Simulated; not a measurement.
# TaSiAs under strain

Theory: DFT PBEsol, scalar-relativistic, plane waves, PAW. Settings: 420 eV cutoff, 10×10×6 k-mesh, Gaussian smearing of 0.10 eV, no spin polarisation.

Starting point, cell and atoms relaxed:

```
CELL_PARAMETERS angstrom
3.47779 0.00000 0.00000
0.00000 3.47779 0.00000
0.00000 0.00000 7.84236
ATOMIC_POSITIONS crystal
Ta 0.50000 0.00000 0.25468
Ta 0.00000 0.50000 0.74532
Si 0.00000 0.00000 0.00000
Si 0.50000 0.50000 0.00000
As 0.50000 0.00000 0.61089
As 0.00000 0.50000 0.38911
```

Deformation: all cell vectors scaled alike, the atoms relaxed, all within the symmetry that the strain leaves. Energies are extrapolated to zero smearing.

Spin–orbit coupling is left out, which can shift energies with elements as heavy as these.

| strain (%) | ΔE (meV/atom) | a (Å) | b (Å) | c (Å) |
| --- | --- | --- | --- | --- |
| -6.0 | 342.7 | 3.269 | 3.269 | 7.372 |
| -4.0 | 141.7 | 3.339 | 3.339 | 7.529 |
| -2.0 | 32.9 | 3.408 | 3.408 | 7.686 |
| +0.0 | 0.0 | 3.478 | 3.478 | 7.842 |
| +2.0 | 28.9 | 3.547 | 3.547 | 7.999 |
| +4.0 | 107.2 | 3.617 | 3.617 | 8.156 |
| +6.0 | 223.5 | 3.686 | 3.686 | 8.313 |

(1) What stiffness (1/V) d²E/dε² at zero strain does a cubic fit over all points give?

Answers

(1) A cubic fit gives (1/V) d²E/dε² = 1596 GPa at zero strain (nine times the bulk modulus at fixed shape).

Wall time of the runs with 6 atoms in the input, where recorded: PBEsol single point, 16 s on one thread of Arm Neoverse V1; PBEsol relaxation (6 runs), 46 s to 1.7 min each on one thread of Arm Neoverse V2. Each time covers all that its run computed. The hosts were shared, so the times are rough. The program was a development build.
